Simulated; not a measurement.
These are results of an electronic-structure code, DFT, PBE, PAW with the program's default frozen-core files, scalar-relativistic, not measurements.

Fixed geometries (conventional cell, sites, source; prototypes and MP cells may be hypothetical) and settings:

Ti3Ag: P4/mmm, a = 4.19 Å, b = 4.19 Å, c = 3.95 Å, α = 90.00°, β = 90.00°, γ = 90.00°; Ti 2e (0.000 0.500 0.500), Ti 1c (0.500 0.500 0.000), Ag 1a (0.000 0.000 0.000); COD 1509562, reported; 9×9×9 k mesh, smearing 0.08 eV, no spin
ZnAg: Pm-3m, a = 3.16 Å, b = 3.16 Å, c = 3.16 Å, α = 90.00°, β = 90.00°, γ = 90.00°; Zn 1b (0.500 0.500 0.500), Ag 1a (0.000 0.000 0.000); COD 9008800, reported; 12×12×12 k mesh, smearing 0.03 eV, no spin
LuAg: Pm-3m, a = 3.57 Å, b = 3.57 Å, c = 3.57 Å, α = 90.00°, β = 90.00°, γ = 90.00°; Ag 1a (0.000 0.000 0.000), Lu 1b (0.500 0.500 0.500); CsCl type, relaxed by us; 12×12×12 k mesh, smearing 0.08 eV, no spin
GdAg: Pm-3m, a = 3.66 Å, b = 3.66 Å, c = 3.66 Å, α = 90.00°, β = 90.00°, γ = 90.00°; Gd 1b (0.500 0.500 0.500), Ag 1a (0.000 0.000 0.000); COD 1509358, reported; 11×11×11 k mesh, smearing 0.05 eV, cell moment 7.2 μB from parallel starts
Zr3Ag: P4/mmm, a = 4.57 Å, b = 4.57 Å, c = 3.99 Å, α = 90.00°, β = 90.00°, γ = 90.00°; Zr 1c (0.500 0.500 0.000), Zr 2e (0.000 0.500 0.500), Ag 1a (0.000 0.000 0.000); COD 1509571, reported; 7×7×8 k mesh, smearing 0.05 eV, no spin
LiAg: Pm-3m, a = 3.17 Å, b = 3.17 Å, c = 3.17 Å, α = 90.00°, β = 90.00°, γ = 90.00°; Li 1a (0.000 0.000 0.000), Ag 1b (0.500 0.500 0.500); COD 9008815, reported; 13×13×13 k mesh, smearing 0.05 eV, no spin
AgCl: Pm-3m, a = 3.43 Å, b = 3.43 Å, c = 3.43 Å, α = 90.00°, β = 90.00°, γ = 90.00°; Ag 1a (0.000 0.000 0.000), Cl 1b (0.500 0.500 0.500); MP-relaxed cell mp-726265; 9×9×9 k mesh, smearing 0.01 eV, no spin

Where the f shell is localised, expect the real compound to differ from this run without U.

Semilocal functionals give too small gaps and can close them; gaps under 0.4 eV may also close off the mesh.

Spin–orbit coupling is left out, though it moves levels of the heavy atoms by tenths of an eV or more.

The table gives the Bader charge on Ag.

| compound | charge | gap |
| --- | --- | --- |
| Ti3Ag (P4/mmm) | ? | none |
| ZnAg (Pm-3m) | -0.30 e | none |
| LuAg (Pm-3m) | -1.41 e | none |
| GdAg (Pm-3m) | ? | none |
| Zr3Ag (P4/mmm) | -1.44 e | none |
| LiAg (Pm-3m) | -0.84 e | none |
| AgCl (Pm-3m) | +0.58 e | 0.57 eV |

Q: Give the missing entry: row "Ti3Ag (P4/mmm)", column "charge".

A: -1.76 e.

Q: Fill in "charge" for the row "GdAg (Pm-3m)".

A: -1.28 e.

Cost: 7 timed runs behind this (inputs of 2 to 4 atoms) took 10 to 44 s of wall time each (median 16 s), on one thread of various Arm Neoverse and Intel Xeon processors (where recorded). Launch command of the longest: `dft run input.yaml --threads 1 --pin off --max-ram 2048MiB --backend cpu --events-out ev --progress --plain --runs-dir out`. Some hosts were shared, and the program was a development build.
